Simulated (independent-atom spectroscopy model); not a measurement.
Simulated for a thin foil from relativistic binary-encounter-Bethe cross sections with tabulated yields, Coster-Kronig feeding and branching; no absorption or detector response. Only a fixed set of main lines is modelled (Kα, Kβ; from Sc Lℓ, Lη, Lα, Lβ1-4,6,15, Lγ1-3; from Gd Mα and Mβ, which are rough), and Siegbahn partners within 80 eV are merged at their weighted mean. Lines under 0.5 % are left out. Conditions: 60 keV beam, spectrum up to 40 keV.

Q: Every element of the compound shows at least one peak. Which elements are present, and in what ratio?

```
energy (keV)  relative intensity
       0.525               100.0
       0.615                 1.9
       0.628                0.51
       0.705                17.9
       0.718                 5.1
       0.792                 1.0
       2.307                41.0
       2.464                 2.5
       3.313                20.9
       3.590                 2.4
       6.400                18.8
       7.058                 2.5
```

In this model the signal per atom, relative to the largest, is 0.599 for the peak at 0.525, 0.902 for the peak at 6.400, 0.982 for the peak at 2.307, 1.00 for the peak at 3.313.

A: KFeS₂O₈. Assignments: 0.525 O Kα1,2, 0.615 Fe Lℓ, 0.628 Fe Lη, 0.705 Fe Lα1,2, 0.718 Fe Lβ1, 0.792 Fe Lβ3,4, 2.307 S Kα1,2, 2.464 S Kβ1,3, 3.313 K Kα1,2, 3.590 K Kβ1,3, 6.400 Fe Kα1,2, 7.058 Fe Kβ1,3. Intensity over signal per atom gives O 100.0/0.599 ≈ 170, Fe 18.8/0.902 ≈ 21, S 41.0/0.982 ≈ 42, K 20.9/1.00 ≈ 21, in the ratio 8 : 1 : 2 : 1.
